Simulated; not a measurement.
Values for one crystal, relaxed and computed with PBEsol (plane waves, PAW); other levels are named.

```yaml
volume_per_atom: 10.80 Å³
electronic_character: metallic (no gap)
mechanical_stability: stable (all eigenvalues of C positive)
Formation energy from the elements (no fitted shifts): 0.035 eV/atom
Bulk modulus (Birch–Murnaghan fit): 117 GPa
hill_bulk_and_shear_moduli: 117 and 44.7 GPa
Young's modulus: 119 GPa
```

Q: Which of these materials gives this?
A. MgCu3H, anti-perovskite
B. AlPt3C, anti-perovskite
C. InRu3N, anti-perovskite
D. ScTi3N, anti-perovskite

A: A, MgCu3H, anti-perovskite

Space group Pm-3m (anti-perovskite). The start of the workflow was typed in or built on a structure type; neither database checked (COD, Materials Project) lists it. Its standing as an ambient phase is unchecked. Symmetry was held in the PBEsol relaxation; its stability against distortions is not shown here. No spin polarisation was allowed. As this level gives no gap, shear constants depend on the k-mesh and smearing (Fermi–Dirac, 0.1 eV here). The references are the lowest solids computed at this level, not always the standard phases (solids in place of the gases).

Potentials: the earlier of the program's two PAW sets. The files were generated under PBE; for other functionals the program regenerates the frozen cores, and for LDA and PBEsol the local potential too.
